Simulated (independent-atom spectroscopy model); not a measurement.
**X-ray reflectivity of Ru / SrTiO₃ / Al₂O₃**

Model calculation of the specular X-ray reflectivity by Parratt recursion with Névot-Croce roughness and Henke factors; no beam divergence or background; θ is the grazing angle of incidence, not 2θ. Photon energy 8047.8 eV; layers from the top.

```tsv
layer	density (g/cm³)	thickness (nm)	roughness of its top (nm)
Ru	11.64	10.7	0.95
SrTiO₃	4.43	2.29	0.37
Al₂O₃	3.95	substrate	0.76
```

| θ (°) | log₁₀ R |
| --- | --- |
| 0.1 | -0.02 |
| 0.15 | -0.02 |
| 0.2 | -0.03 |
| 0.25 | -0.05 |
| 0.3 | -0.07 |
| 0.35 | -0.10 |
| 0.4 | -0.15 |
| 0.45 | -0.26 |
| 0.5 | -0.51 |
| 0.55 | -1.02 |
| 0.6 | -2.05 |
| 0.65 | -2.13 |
| 0.7 | -1.74 |
| 0.75 | -1.73 |
| 0.8 | -1.92 |
| 0.85 | -2.30 |
| 0.9 | -3.03 |
| 0.95 | -5.19 |
| 1 | -3.19 |
| 1.05 | -2.86 |
| 1.1 | -2.81 |
| 1.15 | -2.92 |
| 1.2 | -3.18 |
| 1.25 | -3.61 |
| 1.3 | -4.18 |
| 1.35 | -4.16 |
| 1.4 | -3.84 |
| 1.45 | -3.71 |
| 1.5 | -3.71 |
| 1.55 | -3.83 |
| 1.6 | -4.03 |
| 1.65 | -4.27 |
| 1.7 | -4.44 |
| 1.75 | -4.46 |
| 1.8 | -4.41 |
| 1.85 | -4.40 |
| 1.9 | -4.44 |
| 1.95 | -4.53 |
| 2 | -4.65 |
| 2.05 | -4.77 |

The reflectivity stays below one half from 0.5° on. Away from its ends the grid shows 4 minima deeper than 0.02 in log₁₀ R, and log₁₀ R is -4.8 at 2.05°.
